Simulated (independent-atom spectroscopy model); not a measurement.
Model calculation of the refractive index n = 1 − δ + i β from Henke atomic scattering factors, independent atoms; the tables cover 30 eV to 30 keV.

The intended calculation: BaAl₉Ni₂, density 3.853 g/cm³, photon energy 6403.8 eV.

Q: This was typed. What does the program do?

```yaml
formula: BaAl9Ni2
density: -3.853   # g/cm3
photon_energy: 6403.8   # eV
```

A: It refuses the input: density must be positive. The density has a minus sign. The sound input gives δ = 1.758e-05 and β = 1.392e-06.
